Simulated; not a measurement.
SrCo₂P₂:
```
SrCo2P2
1.0
   -1.89784     1.89784     5.71953
    1.89784    -1.89784     5.71953
    1.89784     1.89784    -5.71953
Sr Co P
1 2 2
Direct
  0.00000   0.00000   0.00000
  0.75000   0.25000   0.50000
  0.25000   0.75000   0.50000
  0.65397   0.65397   0.00000
  0.34603   0.34603   0.00000
```
The run started spin-polarised and ended ferromagnetic.

Relaxed with r²SCAN. Special points in fractions of this cell's reciprocal vectors: Γ (0.000, 0.000, 0.000); X (0.000, 0.000, 0.500); P (0.250, 0.250, 0.250); N (0.000, 0.500, 0.000); M (0.500, 0.500, -0.500); S (0.278, 0.722, -0.278); S0 (-0.278, 0.278, 0.278); R (-0.055, 0.055, 0.500); G (0.500, 0.500, -0.055).

**Question.** List the band energies nearest the Fermi level at these points for DFT-r²SCAN with PAW potentials.

**Answer.** In eV from the Fermi level; about four levels below and three above (degenerate sets whole), none deeper than 8.9 eV; points with the same levels are listed once.

```csv
k,below,above
Γ ↑,-1.40 -1.19 -0.95 -0.95,1.04 2.29 2.29
X ↑,-1.44 -1.33 -0.65 -0.63,4.05 4.89 5.12
P ↑,-1.49 -1.49 -1.44 -0.64 -0.64,4.52 5.01 5.01
N ↑,-2.40 -2.34 -1.82 -1.57,0.63 0.66 0.82
M ↑,-0.80 -0.80 -0.30 -0.12,1.49 2.31 2.31
S ↑,-2.42 -2.26 -1.96 -1.26,0.22 0.56 1.56
R ↑,-1.36 -1.26 -0.63 -0.53,4.13 4.99 5.02
Γ ↓,-1.12 -0.95 -0.55 -0.55,0.72 1.06 2.59 2.59
X ↓,-1.21 -1.16 -1.08 -1.08,0.83 0.85 4.21
P ↓,-1.30 -1.30 -1.22 -1.08 -1.08,0.84 0.84 4.64
N ↓,-1.75 -1.68 -1.16 -1.11,1.00 1.12 1.24
M ↓,-1.11 -0.41 -0.41 -0.28,0.47 0.72 1.80
S ↓,-1.81 -1.48 -1.38 -0.72,0.55 1.20 1.90
R ↓,-1.08 -1.08 -1.07 -0.96,0.85 0.87 4.29
```

Space group I4/mmm. The first step of the workflow began from a Materials Project structure, measured or hypothetical; the Crystallography Open Database files this formula in space group No. 139, but the cells were not matched. Its standing as an ambient phase is unchecked. Symmetry was held in the r²SCAN relaxation; whether a distortion lowers the energy is not shown. Spin order of the final state: ferromagnetic, chosen from 2 collinear starts compared on coarse meshes (ties went to the first, and starts can fall back to one state), not a proven ground state. Other orbital occupations within this spin state were not tried. For itinerant 3d metals, meta-GGAs of the SCAN family and hybrids are commonly reported to give too large moments. Spin–orbit coupling is left out wherever it is not named.

Potentials: the later of the program's two PAW sets.
